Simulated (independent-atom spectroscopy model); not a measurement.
Angle-resolved photoemission from 1.1 nm SrTiO₃ on InP

Calculated: angle-resolved photoelectron peak ratio of a uniform film on a substrate, with effective attenuation lengths from TPP-2M inelastic mean free paths (nominal band gaps) corrected for elastic scattering by the single-scattering albedo, Dirac-Hartree-Slater cross sections, magic-angle geometry in the dipole approximation. Angles are from the surface normal. Film SrTiO₃ (4.74 g/cm³) on InP (4.81 g/cm³), photon energy 5414.7 eV, peaks Ti 1s (film) and In 2p3/2 (substrate).

Attenuation lengths: 0.886 nm for the film peak in the film, 2.66 nm for the substrate peak in the film and 2.98 nm in the substrate.

The ratio is R = R∞·[1 − exp(−d/(L_f cos θ))]/exp(−d/(L_s cos θ)), with L_f and L_s the first two lengths and R∞ = 0.1792 the ratio of the bulk signals, which holds the third.

```
emission angle (°)  film/substrate ratio
                 0                 0.193
                10                 0.195
                20                 0.204
                30                 0.220
                40                 0.247
                45                 0.266
                50                 0.292
                55                 0.326
```
